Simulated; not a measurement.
**LuSi2Rh2C, settings compared**

The input file (plane waves):

```yaml
crystal:
  lattice:
    - [0.0, 4.045552, 0.0]
    - [4.045552, 0.0, 0.0]
    - [2.022776, 2.022776, -5.356172]
  atoms:
    - { symbol: C, position: [0.0, 0.0, 0.0] }
    - { symbol: Rh, position: [0.75, 0.25, 0.5] }
    - { symbol: Rh, position: [0.25, 0.75, 0.5] }
    - { symbol: Si, position: [0.14772, 0.14772, 0.70456] }
    - { symbol: Si, position: [0.85228, 0.85228, 0.29544] }
    - { symbol: Lu, position: [0.5, 0.5, 0.0] }
  symmetry: { tolerance: 0.0003 }
kpoints:
  mp_grid: { grid: [5, 5, 5], shift: [0, 0, 0] }
magnetization:
  spin_polarized: false
scf:
  occupations: { method: fermi_dirac }
hamiltonian:
  pseudopotentials: { kind: paw }
  xc: pbe
basis:
  ecutwfc: 420
output:
  forces: true
  stress: true
  eigenvalues: true
```

The command:

```bash
dft run input.yaml --threads 1 --pin off --max-ram 2560MiB --backend cpu --events-out ev --progress --plain --runs-dir out
```

Origin of the cell: a known structure type with other elements, at an estimated volume, so it need not be a known compound.

The smearing width isn't typed, so it takes its default of 0.1 eV.

Output of this run (shortened):

```
SCF iter   1: F=—  HF=-29062.870754 eV  Δρ=5.59e-3  dr2=1.47e-2
SCF iter   2: F=—  HF=-29062.866100 eV  Δρ=3.07e-3  dr2=4.80e-3
SCF iter   3: F=—  HF=-29062.866125 eV  Δρ=4.72e-4  dr2=1.60e-4
SCF iter   4: F=—  HF=-29062.866141 eV  Δρ=2.70e-4  dr2=5.59e-5
SCF iter   5: F=—  HF=-29062.866107 eV  Δρ=1.22e-4  dr2=1.65e-5
SCF iter   6: F=—  HF=-29062.866079 eV  Δρ=5.62e-5  dr2=4.44e-6
SCF iter   7: F=—  HF=-29062.866079 eV  Δρ=1.91e-5  dr2=7.73e-7
SCF iter   8: F=-29062.866079 eV  HF=-29062.866079 eV  Δρ=6.22e-6  dr2=6.64e-8
SCF 1 converged in 8 iterations: F = -29062.866079 eV  dr2 = 6.64e-8
SCF converged after 8 iterations
Free energy (F): -29062.866079 eV
Harris-Foulkes:  -29062.866079 eV  (|F-HF|=5.44e-8)
Internal energy: -29062.793491 eV  (E = F + TS)
E sigma→0 (E₀):  -29062.829785 eV
Entropy (-TS):   -0.072588 eV (-12.098 meV/atom)
Fermi energy:    16.033754 eV
--- Per-component energies (eV) ---
  E_band       = -258.850463
  E_kinetic    = 1760.089977
  E_local      = -11178.033130  (includes V_loc(G=0)·N_el)
  E_nonlocal   = 1367.943679
  E_hartree    = 4486.752903
  E_xc         = -830.217028
  E_vxc        = -981.289975  (∫ρ·V_xc dr)
  E_paw        = -15673.809969  (= ΣΔE_a)
  E_vpaw       = -201.081178  (= ΣTr[D̂ρ^β])
  E_aug_tail   = 0.001876  (compensation charges beyond the density's cutoff)
  E_ewald      = -8995.521800
  E_smearing   = -0.072588  (= −TS)
  Σ components = -29062.866079   (vs F -29062.866079, Δ=0.00e0)
--- Forces (eV/Å), atoms counted from 1 ---
  atom   1  C     -0.000000     0.000000     0.000000
  atom   2  Rh     0.000000     0.000000     0.000000
  atom   3  Rh     0.000000     0.000000     0.000000
  atom   4  Si     0.000000     0.000000     5.443407
  atom   5  Si     0.000000     0.000000    -5.443407
  atom   6  Lu     0.000000     0.000000     0.000000
  max |Σ_I F_I| component: 1.73e-18 eV/Å
--- Stress (GPa, compression-positive) ---
        3.793881       0.000000       0.000000
        0.000000       3.793881       0.000000
        0.000000       0.000000      53.163503
  P = ⅓ Tr σ = 20.2504 GPa (202.504 kbar)
```

The same input was run again with these changes:

1. `scf.initial_density.chi_scale` default → 0.1; `basis.ecutwfc` 420 → "200 eV"
2. `hamiltonian.dispersion` default → d3bj
3. `kpoints.mp_grid.grid` [5, 5, 5] → [4, 4, 4]; `crystal.symmetry` { tolerance: 0.0003 } → { detect: false }
4. `hamiltonian.xc` pbe → b3-lyp; `scf.max_iter` default → 50

| run | end | SCF iterations | P (GPa) | max force component (eV/Å) | moment (μB) | ΔE(σ→0) (meV/atom) |
| --- | --- | --- | --- | --- | --- | --- |
| base | converged | 8 | 20.25 | 5.443 | – | 0 |
| 1 | converged | 11 | 22.54 | 5.760 | – | 5172.91 |
| 2 | converged | 8 | 15.34 | 5.441 | – | – |
| 3 | converged | 8 | 20.35 | 5.425 | – | 7.13 |
| 4 | input refused | 0 | – | – | – | – |

Energies are compared only where functional, datasets, charge and starting cell are the same.

Not properties of the system: run 1 (too coarse or loose: `basis.ecutwfc` = "200 eV"), run 3 (too coarse or loose: `kpoints.mp_grid.grid` = [4, 4, 4]).

Caveats of the base run: no moments, though an odd count or open d shells may carry them; no spin-orbit coupling, though heavy elements are present; the given cell is far from equilibrium, with atoms too close or a volume far off; the k mesh is coarse if the cell is a metal.

Run 1: the cutoff lies below the datasets' advice.

Time of the base run: 5 s of wall time on 1 CPU thread(s) of a shared host, from the program's own first density.
